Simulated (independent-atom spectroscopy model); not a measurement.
## X-ray reflectivity of WO₃ / Au / GaP / SiO₂

Calculated: specular X-ray reflectivity by Parratt recursion with Névot-Croce roughness and Henke factors; no beam divergence or background; θ is the grazing angle of incidence, not 2θ. Photon energy 6930.3 eV; layers from the top.

```
layer  density (g/cm³)  thickness (nm)  roughness of its top (nm)
  WO₃             6.98            31.5                       0.56
   Au            16.61            9.45                       0.49
  GaP             3.82            24.5                       0.61
 SiO₂              2.2       substrate                       0.54
```

(θ (°), log₁₀ R): (0.070, -0.01), (0.090, -0.02), (0.110, -0.02), (0.130, -0.02), (0.150, -0.03), (0.170, -0.03), (0.190, -0.04), (0.210, -0.04), (0.230, -0.05), (0.250, -0.06), (0.270, -0.06), (0.290, -0.07), (0.310, -0.08), (0.330, -0.10), (0.350, -0.12), (0.370, -0.16), (0.390, -0.24), (0.410, -0.48), (0.430, -0.82), (0.450, -0.51), (0.470, -0.72), (0.490, -2.07), (0.510, -0.91), (0.530, -0.59), (0.550, -0.65), (0.570, -1.01), (0.590, -1.37), (0.610, -0.97), (0.630, -0.81), (0.650, -0.88), (0.670, -1.21), (0.690, -1.82), (0.710, -1.75), (0.730, -1.52), (0.750, -1.57), (0.770, -1.82), (0.790, -2.17), (0.810, -2.45), (0.830, -2.65), (0.850, -3.37), (0.870, -3.07), (0.890, -2.14), (0.910, -1.82), (0.930, -1.78), (0.950, -1.97), (0.970, -2.38), (0.990, -2.67), (1.010, -2.31), (1.030, -2.03), (1.050, -1.96)

The reflectivity stays below one half from 0.41° on. Away from its ends the grid shows 6 minima deeper than 0.02 in log₁₀ R, and log₁₀ R is -2.0 at 1.05°. Above the critical angle this step would barely resolve the fastest fringes.
